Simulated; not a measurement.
Crystals of one structure type (wurtzite) and one family of elements, relaxed and computed with LDA (plane waves, PAW).

```tsv
crystal	V (Å³/atom)	B₀ by P(V) fit (GPa)
BN	5.75	401
AlN	10.21	210
GaN	11.05	?
BP	11.32	176
BAs	13.23	147
GaAs	21.97	73.8
```

Q: Fit a straight line to ln B₀ against ln V and predict the withheld value.

A: Least squares on the 5 shown rows: ln B₀ = -1.26 × ln V + (8.228), with a scatter of 3.0 %. For GaN this gives 181. The run itself gave 202, a miss of 10.4 % of that, well beyond the scatter: the line misses something about this case.

Not the usual ambient phase: BN, wurtzite; BP, wurtzite; BAs, wurtzite; GaAs, wurtzite. All cells were relaxed under the symmetry of their starts (and spin orders); stability against distortions was not tested throughout. Scalar-relativistic: spin–orbit coupling is off unless named, which matters more the heavier the elements.

Potentials: the earlier of the program's two PAW sets. The files were generated under PBE; for other functionals the program regenerates the frozen cores, and for LDA and PBEsol the local potential too.
